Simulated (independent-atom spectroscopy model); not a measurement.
**Angle-resolved photoemission from 0.36 nm Zr on GaN**

Model calculation of the angle-resolved photoelectron peak ratio of a uniform film on a substrate, with effective attenuation lengths from TPP-2M inelastic mean free paths (nominal band gaps) corrected for elastic scattering by the single-scattering albedo, Dirac-Hartree-Slater cross sections, magic-angle geometry in the dipole approximation. Angles are from the surface normal. Film Zr (6.36 g/cm³) on GaN (6.15 g/cm³), photon energy 1253.6 eV, peaks Zr 3p3/2 (film) and Ga 3p3/2 (substrate).

Attenuation lengths: 1.63 nm for the film peak in the film, 1.97 nm for the substrate peak in the film and 1.76 nm in the substrate.

The ratio is R = R∞·[1 − exp(−d/(L_f cos θ))]/exp(−d/(L_s cos θ)), with L_f and L_s the first two lengths and R∞ = 2.024 the ratio of the bulk signals, which holds the third.

| emission angle (°) | film/substrate ratio |
| --- | --- |
| 0 | 0.481 |
| 10 | 0.489 |
| 20 | 0.515 |
| 30 | 0.562 |
| 40 | 0.643 |
| 45 | 0.703 |
| 50 | 0.782 |
| 55 | 0.889 |
